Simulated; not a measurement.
## NaCl and its competing phases

Level of theory: DFT PBE, scalar-relativistic, plane waves, PAW. All cells share a 420 eV cutoff and Γ-centred k meshes spaced at most about 0.3 Å⁻¹ (2π included). No spin polarisation.

Energies over the elements count from the elements' standard structures at the same level (Cl₂ as a molecule), with no fitted energy shifts.

These are static total energies at zero pressure.

The competitors are the elements and 2 reference phases of this chemical system (from databases or known types: Na2Cl, NaCl), relaxed at the same level; other known phases may be missing.

The candidate was reached from: ZnAg type (Cmmm).

Space group Cmmm (No. 65). a = 3.987 Å, b = 7.278 Å, c = 3.746 Å, α = 90.00°, β = 90.00°, γ = 90.00°
```csv
atom,site,symmetry,x,y,z
Na,2c,mmm,0.5000,0.0000,0.5000
Cl,2a,mmm,0.0000,0.0000,0.0000
```

Problem. Is it stable, and against what?

Solution. Not the lowest form: another structure of the same formula lies lower. Its formation energy is -1.715 eV/atom. The lowest competing phase at this composition is this:

| phase | space group | source | share of atoms | ΔE_f (eV/atom) |
| --- | --- | --- | --- | --- |
| NaCl | Fm-3m (No. 225) | COD | 1.0000 | -1.848 |

The candidate lies 133 meV/atom above this phase. The candidate matches no cell in the subsets of the Crystallography Open Database and the Materials Project at hand. It is metastable at best. Shaken at random and relaxed again it fell by 133 meV/atom, so it probably isn't a firm minimum.
